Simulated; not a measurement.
Ti$_{2}$CClF:
```xyz
5
Lattice="3.1303 0.0000 0.0000 -1.5652 2.7109 0.0000 0.0000 0.0000 37.0000" Properties=species:S:1:pos:R:3 pbc="T T F"
F      0.0000     0.0000    15.9385
Ti     0.0000     1.8073    17.1486
C      1.5652     0.9036    18.2491
Ti     0.0000     0.0000    19.3684
Cl     0.0000     1.8073    21.0615
```
The layer is periodic in x and y and isolated along z.

Relaxed with r²SCAN+D4. Special points in fractions of this cell's reciprocal vectors: Γ (0.000, 0.000, 0.000); M (0.500, 0.000, 0.000); K (0.333, 0.333, 0.000).

Problem. List the band energies nearest the Fermi level at these points for the unnamed program at the r²SCAN+D4 level (PAW).

Solution. In eV from the Fermi level; about four levels below and three above (degenerate sets whole), none deeper than 8.9 eV; points with the same levels are listed once.

```csv
k,below,above
Γ,-2.48 -2.48 -0.12 -0.12,0.37 1.62 1.62
M,-4.49 -3.48 -3.07 -1.77,1.69 1.77 2.17
K,-5.53 -4.51 -4.44 -3.40,0.43 0.81 1.01
```

Space group P3m1 (Janus MXene-type). The layer was typed in or built on a layer type; whether it exists free-standing was not checked. Symmetry was held in the r²SCAN+D4 relaxation; whether a distortion lowers the energy is not shown. The run is not spin-polarised. Without spin polarisation and U, an open-shell compound can come out a false metal.

Potentials: the later of the program's two PAW sets.
